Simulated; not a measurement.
Input:

Input:
```yaml
crystal:
  lattice:
    - [-1.9085416723, 1.9085416723, 4.8859770496]
    - [1.9085416723, -1.9085416723, 4.8859770496]
    - [1.9085416723, 1.9085416723, -4.8859770496]
  atoms:
    - { symbol: Ti, position: [0.8493371657, 0.3493371657, 0.5] }
    - { symbol: Ti, position: [0.0993371657, 0.0993371657, 0.0] }
    - { symbol: N, position: [0.9166665917, 0.9166665917, 0.0] }
    - { symbol: N, position: [0.6666665917, 0.1666665917, 0.5] }
    - { symbol: F, position: [0.1089962426, 0.6089962426, 0.5] }
    - { symbol: F, position: [0.3589962426, 0.3589962426, 0.0] }
kpoints:
  mp_grid: { grid: [10, 10, 10] }
basis: { xc_grid: 2 }
hamiltonian:
  xc: lda
  pseudopotentials: { kind: paw }
scf:
  occupations: { method: gaussian, width: 0.01 }
relax:
  f_tol: 0.002
  max_steps: 60
  cell: { stress_tol: 0.03 }
output: { eigenvalues: true }
```

Output (shortened):

```
basis.fft_grid_basis auto: the FFT boxes are laid along the combinations [[1, 0, 1], [0, 1, 1], [0, 0, 1]] of the cell's own vectors, 3.817, 3.817 and 5.582 Å …
Pseudopotential: Ti, paw, valence charge 12
Pseudopotential: N, paw, valence charge 5
Pseudopotential: F, paw, valence charge 7
Functional definition: SPW92
Crystal: 6 atoms, lattice volume = 71.189 Å³
Basis set: ecut = 420 eV, 1381 PW (Γ), FFT grids on a1+a3, a2+a3, a3, exchange–correlation on 54×54×80 points (8 copies of the dense FFT grid, shifted against one another)
Bands: 30, of which v1, the nominal top of the filled ones, is band 24 counted from 1 (23 counted from 0)
Symmetry: 8 space group operations
Space group: I41md (ITA 109), of the structure as read, at distance tolerance 4.1e-5 Å
k-points: 102 of 1000 (time reversal used)
SCF iter   1: F=—  HF=-7243.344675 eV  |F-HF|=—  |Δ(HF+E_count)|=         —  Δρ=1.77e-2  dr2=1.71e-1  ethr=1.77e-3  ⟨swp⟩=5.5  Hψ=12819  notcnv=0
preconditioner: auto → Resta (q_TF=auto, 2.555 Å⁻¹)
SCF iter   2: F=—  HF=-7243.304121 eV  |F-HF|=—  |Δ(HF+E_count)|=   4.06e-2  Δρ=7.26e-3  dr2=2.76e-2  ethr=3.56e-4  ⟨swp⟩=2.2  Hψ=5673  notcnv=0  defer=176
SCF iter   3: F=—  HF=-7243.299179 eV  |F-HF|=—  |Δ(HF+E_count)|=   4.94e-3  Δρ=3.32e-3  dr2=7.63e-3  ethr=5.74e-5  ⟨swp⟩=2.1  Hψ=4647  notcnv=0  defer=176
SCF iter   4: F=—  HF=-7243.297977 eV  |F-HF|=—  |Δ(HF+E_count)|=   1.20e-3  Δρ=1.91e-3  dr2=2.03e-3  ethr=1.59e-5  ⟨swp⟩=2.0  Hψ=4748  notcnv=0  defer=176
SCF iter   5: F=—  HF=-7243.297462 eV  |F-HF|=—  |Δ(HF+E_count)|=   5.14e-4  Δρ=5.18e-4  dr2=1.89e-4  ethr=4.23e-6  ⟨swp⟩=2.0  Hψ=4556  notcnv=0  defer=176
SCF iter   6: F=—  HF=-7243.297438 eV  |F-HF|=—  |Δ(HF+E_count)|=   2.42e-5  Δρ=1.10e-4  dr2=1.25e-5  ethr=3.93e-7  ⟨swp⟩=2.9  Hψ=4661  notcnv=0  defer=176
SCF iter   7: F=—  HF=-7243.297431 eV  |F-HF|=—  |Δ(HF+E_count)|=   7.13e-6  Δρ=2.11e-5  dr2=4.77e-7  ethr=2.60e-8  ⟨swp⟩=2.8  Hψ=4370  notcnv=0  defer=176
SCF iter   8: F=-7243.297431 eV  HF=-7243.297431 eV  |F-HF|=3.90e-9  |Δ(HF+E_count)|=   9.04e-8  Δρ=5.33e-6  dr2=2.31e-8  ethr=2.08e-10  ⟨swp⟩=8.5  Hψ=11598  notcnv=0
SCF 1 converged in 8 iterations: F = -7243.297431 eV  dr2 = 2.31e-8
relax step   1: F+E_penalty+E_count = -7243.29743124 eV  Δ(F+E_penalty+E_count) = +0.000e0 eV  max|allowed force component| = 7.251e-4 eV/Å  Δτ_max = 0.0000 Å  P = -0.013 GPa  Ω = 71.189 Å³  (8 SCF iters, dr2 threshold 1.00e-7 eV, accepted)
Crystal: 6 atoms, lattice volume = 71.183 Å³
iter 1 solved again at ethr=1.61e-9 eV; its pass at ethr=3.10e-3 eV (dr2=7.73e-7 eV) is discarded
SCF iter   1: F=—  HF=-7243.297467 eV  |F-HF|=—  |Δ(HF+E_count)|=         —  Δρ=3.30e-5  dr2=7.82e-7  ethr=1.61e-9  ⟨swp⟩=2.0  Hψ=16064  notcnv=0
preconditioner: auto → Resta (q_TF=auto, 2.555 Å⁻¹)
SCF iter   2: F=—  HF=-7243.297467 eV  |F-HF|=—  |Δ(HF+E_count)|=   1.26e-7  Δρ=1.82e-5  dr2=2.01e-7  ethr=1.61e-9  ⟨swp⟩=2.0  Hψ=4488  notcnv=0
SCF iter   3: F=—  HF=-7243.297467 eV  |F-HF|=—  |Δ(HF+E_count)|=   2.96e-8  Δρ=8.05e-6  dr2=3.32e-8  ethr=4.19e-10  ⟨swp⟩=2.0  Hψ=3716  notcnv=0
SCF iter   4: F=—  HF=-7243.297467 eV  |F-HF|=—  |Δ(HF+E_count)|=   5.59e-9  Δρ=3.46e-6  dr2=8.57e-9  ethr=6.92e-11  ⟨swp⟩=2.0  Hψ=4262  notcnv=0
SCF iter   5: F=-7243.297467 eV  HF=-7243.297467 eV  |F-HF|=7.82e-11  |Δ(HF+E_count)|=   1.79e-9  Δρ=8.51e-7  dr2=5.01e-10  ethr=6.81e-12  ⟨swp⟩=4.1  Hψ=9828  notcnv=0
SCF 2 converged in 5 iterations: F = -7243.297467 eV  dr2 = 5.01e-10
relax step   2: F+E_penalty+E_count = -7243.29746681 eV  Δ(F+E_penalty+E_count) = -3.557e-5 eV  max|allowed force component| = 4.966e-4 eV/Å  Δτ_max = 0.0001 Å  P = -0.002 GPa  Ω = 71.183 Å³  energy of the carried Pulay correction = +3.441e-5 eV  (5 SCF …
Crystal: 6 atoms, lattice volume = 71.183 Å³
iter 1 solved again at ethr=1.88e-8 eV; its pass at ethr=3.10e-3 eV (dr2=9.01e-6 eV) is discarded
SCF iter   1: F=—  HF=-7243.297450 eV  |F-HF|=—  |Δ(HF+E_count)|=         —  Δρ=1.37e-6  dr2=6.01e-10  ethr=1.88e-8  ⟨swp⟩=3.0  Hψ=20816  notcnv=0
preconditioner: auto → Resta (q_TF=auto, 2.555 Å⁻¹)
SCF iter   2: F=—  HF=-7243.297448 eV  |F-HF|=—  |Δ(HF+E_count)|=   1.81e-6  Δρ=7.05e-7  dr2=2.84e-10  ethr=1.25e-12  ⟨swp⟩=3.0  Hψ=6747  notcnv=0
SCF iter   3: F=—  HF=-7243.297448 eV  |F-HF|=—  |Δ(HF+E_count)|=  1.27e-11  Δρ=4.73e-7  dr2=1.33e-10  ethr=1.00e-12  ⟨swp⟩=2.0  Hψ=3736  notcnv=0
SCF iter   4: F=—  HF=-7243.297448 eV  |F-HF|=—  |Δ(HF+E_count)|=  1.00e-11  Δρ=2.13e-7  dr2=3.31e-11  ethr=1.00e-12  ⟨swp⟩=2.0  Hψ=3459  notcnv=0
SCF iter   5: F=-7243.297448 eV  HF=-7243.297448 eV  |F-HF|=2.73e-12  |Δ(HF+E_count)|=  5.46e-12  Δρ=8.96e-8  dr2=3.99e-12  ethr=1.00e-12  ⟨swp⟩=5.0  Hψ=12240  notcnv=0
SCF 3 converged in 5 iterations: F = -7243.297448 eV  dr2 = 3.99e-12
relax step   3: F+E_penalty+E_count = -7243.29744790 eV  Δ(F+E_penalty+E_count) = +1.891e-5 eV  max|allowed force component| = 4.955e-4 eV/Å  Δτ_max = 0.0000 Å  P = -0.003 GPa  Ω = 71.183 Å³  stress off target by 1.88e-2 GPa  SCF on the basis re-selected at …
basis re-selected at this cell: Δ(F+E_penalty+E_count) = +1.891e-5 eV, ΔP = -0.001 GPa vs the last step
the relaxation is at rest under the 8 symmetry operations that the run kept from its start: a minimum is not shown …
SCF converged after 5 iterations
Stability not checked: this state was not tested for a lower state beside it, because too few of the mixer's solves of this state at the end of the SCF gave a …
Free energy (F): -7243.297448 eV
Harris-Foulkes:  -7243.297448 eV  (|F-HF|=2.73e-12)
Internal energy: -7243.297448 eV  (E = F + TS)
E sigma→0 (E₀):  -7243.297448 eV
Fermi energy:    8.205858 eV
--- Per-component energies (eV) ---
  E_band       = -491.972421
  E_kinetic    = 1217.528591
  E_local      = -3758.017159  (includes V_loc(G=0)·N_el)
  E_nonlocal   = 263.857497
  E_hartree    = 1447.958426
  E_xc         = -468.659683
  E_vxc        = -597.746546  (∫ρ·V_xc dr)
  E_paw        = -2606.669957  (= ΣΔE_a)
  E_vpaw       = -513.516101  (= ΣTr[D̂ρ^β])
  E_aug_tail   = 0.004443  (compensation charges beyond the density's cutoff)
  E_ewald      = -3340.338098
  E_core_change = 1.038492  (= ΣΔE_core)
  E_smearing   =  0.000000  (= −TS)
  E_closure    = 0.000000  (closes the sum)
  Σ components = -7243.297448   (vs F -7243.297448, Δ=0.00e0)
  [band-id]    e_kinetic+e_local+e_nonlocal+2·e_hartree+e_vxc+e_vpaw+e_augmentation_tail = -491.972423   (vs E_band -491.972421, Δ=-2.70e-6)
--- Forces (eV/Å), atoms counted from 1 ---
  atom   1  Ti     0.00000000     0.00000000     0.00000785
  atom   2  Ti     0.00000000     0.00000000     0.00000785
  atom   3  N      0.00000000     0.00000000     0.00048836
  atom   4  N      0.00000000     0.00000000     0.00048836
  atom   5  F      0.00000000     0.00000000    -0.00049518
  atom   6  F      0.00000000     0.00000000    -0.00049518
  max |Σ_I F_I| component: 2.07e-6 eV/Å
--- Stress (GPa, compression-positive) ---
        0.004859       0.000000       0.000000
        0.000000       0.004859       0.000000
        0.000000       0.000000      -0.018839
  P = ⅓ Tr σ = -0.0030 GPa (-0.030 kbar)
--- Band table (eV; the first three rows and the last of 102) ---
  k-point 0: bands = ["-48.4292", "-48.3791", "-25.3018", "-25.3018", "-25.1919", "-24.8632", "-24.8222", "-24.8222", "-16.6424", "-16.4872", "-4.9264", "-4.1494", "1.2422", "1.5655", "1.5655", "2.2195", "2.2195", "2.2987", "4.9572", "5.1870", "5.1870", …
  k-point 1: bands = ["-48.4274", "-48.3798", "-25.3281", "-25.3280", "-25.1833", "-24.8823", "-24.8232", "-24.8130", "-16.5645", "-16.4182", "-4.8679", "-4.1178", "1.1788", "1.3609", "1.3795", "2.0473", "2.2105", "2.3813", "4.7559", "4.8884", "5.3657", …
  k-point 2: bands = ["-48.4225", "-48.3821", "-25.3943", "-25.3930", "-25.1625", "-24.9207", "-24.8253", "-24.8033", "-16.3584", "-16.2367", "-4.7023", "-4.0369", "0.8677", "0.8805", "1.0671", "1.7457", "2.1121", "2.3563", "4.5354", "4.6175", "5.6138", …
  k-point 101: bands = ["-48.4042", "-48.4042", "-25.3054", "-25.3054", "-25.0301", "-25.0301", "-24.8182", "-24.8182", "-16.5606", "-16.5606", "-4.5682", "-4.5682", "1.5279", "1.5279", "1.8088", "1.8088", "2.3424", "2.3424", "4.8363", "4.8363", "5.1904", …
--- Relaxed structure (2 steps of the walk, 2 accepted, 1 SCFs on fresh bases) ---
  F+E_penalty+E_count = -7243.29744790 eV   max|allowed force component| = 4.955e-4 eV/Å   (the final SCF, on the basis selected at the relaxed cell)
  cell:  # Å, volume = 71.1828 Å³
    - [-1.9085607649334266, 1.9085607649334266, 4.88543295481366]
    - [1.9085607649334266, -1.9085607649334266, 4.88543295481366]
    - [1.9085607649334266, 1.9085607649334266, -4.88543295481366]
  atoms:
    - { symbol: Ti, position: [0.8493417169381902, 0.34934171693819016, 0.5] }
    - { symbol: Ti, position: [0.09934171693819016, 0.09934171693819016, 0.0] }
    - { symbol: N, position: [0.9166563658485616, 0.9166563658485616, 0.0] }
    - { symbol: N, position: [0.6666563658485614, 0.16665636584856142, 0.5] }
    - { symbol: F, position: [0.10900191721324852, 0.6090019172132485, 0.5] }
    - { symbol: F, position: [0.3590019172132486, 0.3590019172132486, 0.0] }
```

Cost: about 70 core-seconds (a rough figure) on shared cores.

Space group I4_1md. The workflow started from a Materials Project entry (that database holds measured and hypothetical structures alike); the Crystallography Open Database copy checked does not list it. Its standing as an ambient phase is unchecked. The LDA relaxation kept the symmetry of its start; its stability against distortions is not shown here. No spin polarisation was allowed.

Potentials: the later of the program's two PAW sets.

The program is a plane-wave DFT code.
